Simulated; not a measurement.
As4S: balancing the decomposition

These are results of an electronic-structure code, DFT PBE, scalar-relativistic, plane waves, PAW, not measurements. All cells share a 420 eV cutoff and Γ-centred k meshes spaced at most about 0.3 Å⁻¹ (about 0.25 or finer for metals, 2π included). No spin polarisation.

Energies over the elements count from the elements' standard structures at the same level, with no fitted energy shifts.

Temperature and zero-point effects are left out. Weakly bound directions are ill-defined at this level, which has no dispersion term (As4S I4/mmm, AsS P2_1/c). The reference forms of As and S are held partly by dispersion forces, which this level lacks.

A trial structure of As4S (reached from: NbF4 type (I4/mmm); relaxed: space group I4/mmm (No. 139), a = 5.025 Å, c = 9.558 Å) has a formation energy of 0.258 eV/atom. It holds As–As pairs (shortest 2.46 Å). At its composition the lowest mixture among the elements and 5 reference phases computed alike (others may be missing) consists of these:

```json
{"phase": "As (solid)", "source": "element", "ΔE_f (eV/atom)": "-0.001"}
{"phase": "AsS (P2_1/c)", "source": "Materials Project", "ΔE_f (eV/atom)": "-0.147"}
```

The lowest database cell of As (-0.001) lies slightly below the reference, hence the non-zero entry.

Problem. Write the balanced decomposition and find its energy per atom, per formula unit and per mole of formula units.

Solution. Balancing As and S gives As4S → 3 As + AsS. The left side holds 5 atoms, and the products take 3/5 (As) and 2/5 (AsS) of them. The mixture therefore lies at 3/5 × (-0.001) + 2/5 × (-0.147) = -0.059 eV/atom. The reaction energy is -0.059 − (0.258) = -0.317 eV/atom. Times 5 atoms that is -1.585 eV per As4S, and times 96.485 it is -153 kJ per mole of As4S. Decomposition is downhill, so the trial structure is unstable against this mixture.
